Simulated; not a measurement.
LaGaHO₂:
Space group P4/mmm (No. 123); a = b = 4.1511 Å, c = 3.5452 Å, α = β = γ = 90.00°

```tsv
atom	site	symmetry	x	y	z
La	1d	4/mmm	0.5000	0.5000	0.5000
Ga	1a	4/mmm	0.0000	0.0000	0.0000
O	2f	mmm.	0.0000	0.5000	0.0000
H	1b	4/mmm	0.0000	0.0000	0.5000
```

Relaxed at zero pressure with PBE (plane waves, PAW).

The volume is raised by 3 % and shape and atoms relax at that volume. What pressure results, and how do the axes share the change?

-3.3 GPa; a 0.9 %, b 0.9 %, c 1.1 %; the energy rises by 4 meV/atom.

The structure at the raised volume:


Space group P4/mmm (No. 123); a = b = 4.189 Å, c = 3.585 Å, α = β = γ = 90.00°

```
atom  site  symmetry       x       y       z
----  ----  --------  ------  ------  ------
La      1d     4/mmm  0.5000  0.5000  0.5000
Ga      1a     4/mmm  0.0000  0.0000  0.0000
O       2f      mmm.  0.0000  0.5000  0.0000
H       1b     4/mmm  0.0000  0.0000  0.5000
```

The phase is kept; no other phase was compared at this pressure.

The start of the workflow was typed in or built on a structure type; neither database checked (COD, Materials Project) lists it. Whether it is the stable phase at ambient conditions was not checked. The PBE relaxation kept the symmetry of its start; whether a distortion lowers the energy is not shown. Spin–orbit coupling is left out wherever it is not named.

Potentials: the earlier of the program's two PAW sets.
